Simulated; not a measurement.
EuNi2As2 in space group I4/mmm (No. 139; Eu on 2a, Ni on 4d, As on 4e), plane-wave PAW PBE, all energies at zero smearing, with the estimated change up to a 700 eV cutoff added, with one set of potentials and settings (totals compare only within such a set). Cell of 5 atoms (1 Eu, 2 Ni, 2 As): -30161.903 eV.

```csv
element,reference phase,E (eV/atom)
Eu,"Cmcm, 2 atoms in the cell, spin-polarised",-8766.4964
Ni,"Fm-3m, 1 atoms in the cell, spin-polarised",-5839.7239
As,"R-3m, 2 atoms in the cell",-4856.1377
```

Formation energy per atom, worked out: (-30161.903 − 1×(-8766.4964) − 2×(-5839.7239) − 2×(-4856.1377))/5 = -0.737 eV/atom (-71 kJ per mol of atoms), at 0 K, without zero-point energy or fitted corrections.

The workflow started from a Materials Project entry (that database holds measured and hypothetical structures alike); the Crystallography Open Database copy checked does not list it. Its standing as an ambient phase is unchecked. Symmetry was held in the PBE relaxation; its stability against distortions is not shown here. Spin order of the final state: ferromagnetic, the only order run, not a proven ground state. The 4f shell is in the valence, and the state reached may lie above the lowest one. No Hubbard U is applied. The references are the lowest solids computed at this level, not always the standard phases. Spin–orbit coupling is left out wherever it is not named.

Potentials: the later of the program's two PAW sets.
